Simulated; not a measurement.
MnV$_{2}$O$_{5}$:
```
CELL_PARAMETERS angstrom
      3.42927     0.00000     0.00000
      0.00000    11.41186     0.00000
      0.00000     0.00000     4.82765
ATOMIC_POSITIONS crystal
  V  0.00000 0.15178 0.38738
  V  0.00000 0.84822 0.38738
  V  0.50000 0.34822 0.61262
  V  0.50000 0.65178 0.61262
  O  0.00000 0.00000 0.56573
  O  0.50000 0.50000 0.43427
  O  0.00000 0.12058 0.05258
  O  0.00000 0.87942 0.05258
  O  0.50000 0.37942 0.94742
  O  0.50000 0.62058 0.94742
  O  0.50000 0.17558 0.55520
  O  0.50000 0.82442 0.55520
  O  0.00000 0.32442 0.44480
  O  0.00000 0.67558 0.44480
  Mn 0.00000 0.50000 0.16675
  Mn 0.50000 0.00000 0.83325
```
The run is spin-polarised; directions of the spins, atom by atom: ↓ ↓ ↓ ↓ 0 0 0 0 0 0 0 0 0 0 ↑ ↑.

Relaxed with PBE+D3(BJ). Special points in fractions of this cell's reciprocal vectors: Γ (0.000, 0.000, 0.000); X (0.500, 0.000, 0.000); S (0.500, 0.500, 0.000); Y (0.000, 0.500, 0.000); Z (0.000, 0.000, 0.500); U (0.500, 0.000, 0.500); R (0.500, 0.500, 0.500); T (0.000, 0.500, 0.500).

Problem. List the band energies nearest the valence-band maximum at these points for DFT-PBE+D3(BJ) with PAW potentials.

Solution. In eV from the valence-band maximum; about four levels below and three above (degenerate sets whole), none deeper than 8.9 eV; points with the same levels are listed once.

```tsv
k	below	above
Γ ↑	-1.70 -1.70 -1.23 -1.02	0.88 1.04 1.48
X ↑	-1.79 -1.79 -1.62 -1.62	1.01 1.01 1.28 1.28
S ↑	-1.70 -1.70 -1.69 -1.69	1.01 1.01 1.28 1.28
Y ↑	-1.69 -1.69 -1.12 -1.12	1.11 1.11 1.25 1.25
Z ↑	-1.86 -1.78 -1.09 -1.07	0.84 1.12 1.23
U ↑	-1.81 -1.81 -1.34 -1.34	0.91 0.91 1.18 1.18
R ↑	-1.81 -1.81 -1.34 -1.34	0.94 0.94 1.07 1.07
T ↑	-1.81 -1.81 -1.08 -1.08	1.04 1.04 1.19 1.19
Γ ↓	-1.14 -0.58 -0.46 -0.19	0.61 1.07 1.25
X ↓	-0.16 -0.16 -0.07 -0.07	0.61 0.61 0.65 0.65
S ↓	-0.15 -0.15 -0.09 -0.09	0.61 0.61 0.69 0.69
Y ↓	-0.91 -0.91 -0.27 -0.27	0.79 0.79 1.13 1.13
Z ↓	-1.05 -0.61 -0.33 -0.18	0.40 0.83 1.10
U ↓	-0.17 -0.17 -0.07 -0.07	0.52 0.52 0.63 0.63
R ↓	-0.18 -0.18 -0.06 -0.06	0.52 0.52 0.56 0.56
T ↓	-0.85 -0.85 -0.22 -0.22	0.60 0.60 1.14 1.14
```

Space group Pmmn. The cell is a constructed one: a structure type filled with these elements; neither database checked (COD, Materials Project) lists it. Its standing as an ambient phase is unchecked. The cell was relaxed with PBE+D3(BJ) under the symmetry of its start, which this spin order keeps; whether a distortion lowers the energy is not shown. The final state is ferrimagnetic, chosen from 5 collinear starts compared on coarse meshes (ties went to the first, and starts can fall back to one state), not a proven ground state. No Hubbard U is applied.

Potentials: the later of the program's two PAW sets.
